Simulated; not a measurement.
Consider the following.

BP:
```
BP
1.0
    0.00000     2.26010     2.26010
    2.26010     0.00000     2.26010
    2.26010     2.26010     0.00000
B P
1 1
Direct
  0.00000   0.00000   0.00000
  0.75000   0.75000   0.75000
```

This is the PBEsol-relaxed structure.

Task: All from the unnamed program at the PBEsol level (PAW), unless another level is named. Give the smallest direct gap on the standard path.

Result: 3.38 eV.

Task: Next, the hole effective mass, band 2 of 3 at the edge?

Result: 0.25 along [100], 0.25 along [110], 0.63 along [111] (mₑ).

Task: Next, the conduction-band minimum?

Result: on the Γ–X line, 83 % of the way from Γ (6 equivalent valleys).

Task: Next, the weight of the conduction-edge state by species (Voronoi cells)?

Result: P 53 %, B 47 %.

Space group F-43m (zinc blende). Symmetry was held in the PBEsol relaxation.

Potentials: the earlier of the program's two PAW sets. The files were generated under PBE; for other functionals the program regenerates the frozen cores, and for LDA and PBEsol the local potential too.
